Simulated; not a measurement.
CdTe (zinc blende, F-43m) at seven volumes, r²SCAN in a plane-wave PAW code, scaled uniformly. One row is withheld.

| V (Å³/atom) | P (GPa) | gap on the k-mesh (eV) |
|---|---|---|
| 32.080 | 4.73 | 1.47 |
| 33.137 | ? | ? |
| 34.195 | 1.32 | 1.26 |
| 35.252 | 0.00 | 1.16 |
| 36.310 | -1.11 | 1.07 |
| 37.368 | -2.05 | 0.98 |
| 38.425 | -2.84 | 0.89 |

Task: Fit the shown pressures and predict the withheld one.

Result: P = (3/2)B₀(x^(7/2) − x^(5/2))[1 + (3/4)(B′ − 4)(x − 1)] with x = (V₀/V)^(2/3). Least squares on the six rows gives V₀ = 35.254 Å³/atom, B₀ = 40.3 GPa, B′ = 4.64. At V = 33.137, x = 1.0421 and P = 2.88 GPa. The run itself gave 2.88 GPa.

Task: Do the same for the gap.

Result: A parabola in y = ln(V/V₀) gives E_g = 1.16 + (-3.2)y + (1)y² eV; at y = -0.0619 that is 1.36 eV. The run gave 1.37 eV.

The r²SCAN relaxation kept the symmetry of its start. Spin–orbit coupling is left out wherever it is not named.

Potentials: the later of the program's two PAW sets.
